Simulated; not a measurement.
A starting guess for Sn:

```
CELL_PARAMETERS angstrom
      3.11550     0.00000     0.00000
      0.00000     3.11550     0.00000
      0.00000     0.00000     3.11550
ATOMIC_POSITIONS crystal
  Sn 0.00000 0.00000 0.00000
```

Q: What pressure does plane-wave PAW PBE find here?

A: -1.0 GPa.

Q: Cell and atoms are relaxed under the start's symmetry. What changes?

A: The volume shrinks by 2.3 % and the energy changes by -2 meV/atom; space group Pm-3m. Structure at the end of this first relaxation, on a coarse k-mesh:
```
CELL_PARAMETERS angstrom
      3.09120     0.00000     0.00000
      0.00000     3.09120     0.00000
      0.00000     0.00000     3.09120
ATOMIC_POSITIONS crystal
  Sn 0.00000 0.00000 0.00000
```

The cell is a constructed one: a structure type filled with these elements; neither database checked (COD, Materials Project) lists it. It is not the phase usual at ambient conditions (space group No. 141). The cell was relaxed with PBE under the symmetry of its start; whether a distortion lowers the energy is not shown. Spin–orbit coupling is left out wherever it is not named.

Potentials: the later of the program's two PAW sets.
